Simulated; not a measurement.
# (Ta,Hf) mixing in the structure of Ta

All numbers below come from DFT PBE, scalar-relativistic, plane waves, PAW. Run with 420 eV cutoff, 14×14×14 k-mesh, Gaussian smearing of 0.10 eV, no spin polarisation.

The relaxed crystal:

```xyz
3
Lattice="3.3178 0.0000 0.0000 0.0000 3.3178 0.0000 -1.6589 -1.6589 4.9845" Properties=species:S:1:pos:R:3 pbc="T T T"
Ta    0.0000    0.0000    0.0000
Ta    0.0000    0.0000    3.3230
Ta    1.6589    1.6589    1.6615
```

Hf takes some of the 3 Ta sites (atoms counted from 1 in the order above); cell and atoms are relaxed within the symmetry of each ordered start. The mixing energy is per mixed site over the two end members in this structure and cell, which needn't be the stable phases, so a gain doesn't show that the mixture is stable. These are small ordered cells, not random alloys.

Spin–orbit coupling is left out, which can shift energies with elements as heavy as these.

```tsv
x(Hf)	sites with Hf	ΔH_mix (meV/site)	V (Å³/atom)	excess V (%)	space group
0.000	none	0.0	18.29	0.00	Im-3m (229)
0.333	1	26.5	19.68	0.28	I4/mmm (139)
0.667	2 3	42.7	20.93	-0.12	I4/mmm (139)
1.000	all	0.0	22.28	0.00	Im-3m (229)
```

Cost: 4 runs of about 8.4 core-minutes in all, on Arm Neoverse V2 (shared hosts).